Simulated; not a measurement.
# BaMg₂P₂: computed property card

BaMg₂P₂:
```
BaMg2P2
1.0
    4.36799     0.00000     0.00000
   -2.18400     3.78279     0.00000
    0.00000     0.00000     7.60614
Ba Mg P
1 2 2
Direct
  0.00000   0.00000   0.00000
  0.66667   0.33333   0.37754
  0.33333   0.66667   0.62246
  0.66667   0.33333   0.72250
  0.33333   0.66667   0.27750
```

Space group P-3m1 (No. 164); conventional cell a = b = 4.368 Å, c = 7.606 Å, α = β = 90.00°, γ = 120.00°.

Method: plane-wave PAW r²SCAN. Geometry: relaxed at this level of theory. Other levels are named where they apply.

### Cell and energy

```yaml
volume_per_atom: 25.14 Å³
density: 3.28 g/cm³
Formation energy from the elements (no fitted shifts): -1130 meV/atom
```

### Electronic structure

```yaml
band_gap: 1.48 eV (indirect)
valence_band_maximum: at Γ
conduction_band_minimum: at M (3 equivalent valleys)
smallest_direct_gap_on_the_standard_path: 2.11 eV
electron_effective_mass: 0.18, 0.82, 1.5 mₑ (principal values)
Electron effective mass with spin–orbit coupling: 0.18, 0.82, 1.5 mₑ (principal values)
Hole effective mass, band 1 of 2 at the edge: 0.92 along x, 0.94 along z (mₑ)
Hole effective mass, band 2 of 2 at the edge: 0.18 along x, 0.94 along z (mₑ)
Hole effective mass with spin–orbit coupling: 0.31, 0.31, 0.93 mₑ (principal values)
HSE06 gap on the r²SCAN cell: 1.79 eV
Gap with spin–orbit coupling: 1.46 eV
```

### Mechanics

```yaml
Bulk modulus (Birch–Murnaghan fit): 54.7 GPa
Pressure derivative B′: 4.2
```

### Charges

```yaml
bader_charges: Ba +1.35, Mg +1.60, P -2.28 e
```

The first step of the workflow began from a Materials Project structure, measured or hypothetical; the Crystallography Open Database copy checked does not list it. Its standing as an ambient phase is unchecked. The r²SCAN relaxation kept the symmetry of its start; whether a distortion lowers the energy is not shown. The references are the lowest solids computed at this level, not always the standard phases. Scalar-relativistic: spin–orbit coupling is off unless named, which matters more the heavier the elements.

Potentials: the later of the program's two PAW sets.
